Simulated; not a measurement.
Consider the following.

SrNbNO₂:
```cif
data_NNbO2Sr
_chemical_formula_sum 'Sr1 Nb1 N1 O2'
_space_group_name_H-M_alt 'P 1'
_space_group_IT_number 1
_cell_length_a 4.00982
_cell_length_b 4.00982
_cell_length_c 4.06041
_cell_angle_alpha 90.000
_cell_angle_beta 90.000
_cell_angle_gamma 90.000
loop_
_space_group_symop_operation_xyz
  'x, y, z'
loop_
_atom_site_label
_atom_site_type_symbol
_atom_site_fract_x
_atom_site_fract_y
_atom_site_fract_z
_atom_site_occupancy
Sr1 Sr 0.00000 0.00000 0.00000 1
Nb1 Nb 0.50000 0.50000 0.50000 1
N1 N 0.50000 0.50000 0.00000 1
O1 O 0.50000 0.00000 0.50000 1
O2 O 0.00000 0.50000 0.50000 1
```

This is the PBEsol-relaxed structure.

Question: All from PBEsol (plane waves, PAW), unless another level is named. Predict the electronic character.

Answer: no gap, with almost no states at the Fermi level (zero-gap or semimetallic).

Question: Next, the formation energy from the elements (no fitted shifts)?

Answer: -2.28 eV/atom.

Question: Give the HSE06 gap on the PBEsol cell.

Answer: 1.05 eV (a hybrid on a coarse mesh can open a false gap in a semimetal).

Question: Give the gap with spin–orbit coupling.

Answer: none (metallic).

Space group P4/mmm. The first step of the workflow began from a Materials Project structure, measured or hypothetical; the Crystallography Open Database copy checked does not list it. With N and O taken as one species the cell has the higher symmetry Pm-3m, so it may be an ordered model of a mixed-site phase. Whether it is the stable phase at ambient conditions was not checked. Symmetry was held in the PBEsol relaxation. At this level the phase is dynamically unstable (imaginary phonons). No spin polarisation was allowed. The references are the lowest solids computed at this level, not always the standard phases (solids in place of the gases). Scalar-relativistic: spin–orbit coupling is off unless named, which matters more the heavier the elements.

Potentials: the later of the program's two PAW sets.
